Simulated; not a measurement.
The relaxed structure here is a generated cell of P: the first start was made by placing the elements on the sites of a structure type, and the end was not matched to a known phase here, so it may be hypothetical. Known forms of P include space group No. 64.

A relaxed structure of P. These are PBE (plane waves to 420 eV, PAW, scalar-relativistic) values and carry that method's errors.

```cif
data_P2
_chemical_formula_sum 'P2'
_space_group_name_H-M_alt 'P 1'
_space_group_IT_number 1
_cell_length_a 3.29943
_cell_length_b 3.29943
_cell_length_c 3.21528
_cell_angle_alpha 90.000
_cell_angle_beta 90.000
_cell_angle_gamma 120.000
loop_
_space_group_symop_operation_xyz
  'x, y, z'
loop_
_atom_site_label
_atom_site_type_symbol
_atom_site_fract_x
_atom_site_fract_y
_atom_site_fract_z
_atom_site_occupancy
P1 P 0.33333 0.66667 0.25000 1
P2 P 0.66667 0.33333 0.75000 1
```

### Question
Find the space group and the Wyckoff positions (tolerance 0.01 Å).

### Answer
Space group P6₃/mmc (No. 194); a = 3.299 Å, b = 3.299 Å, c = 3.215 Å, α = 90.00°, β = 90.00°, γ = 120.00°

```
atom  site  symmetry       x       y       z
----  ----  --------  ------  ------  ------
P       2c      -6m2  0.3333  0.6667  0.2500
```

### Question
Give the shortest distances between elements (the closest pairs, up to four, under 3.6 Å).

### Answer
P–P 2.49 Å.

| Quantity | Result |
|---|---|
| Volume per atom | 15.16 Å³ |
| Band gap | zero (metallic) |
| Density of states at the Fermi level | about 0.36 states/eV/atom (0.05 eV Fermi–Dirac broadening, 16×16×14 k-mesh) |

No spin polarisation in the result.

The run could not lose the symmetry of its start, so the end can be a saddle point.

All atoms sit on sites fixed by symmetry, so only the cell could relax.
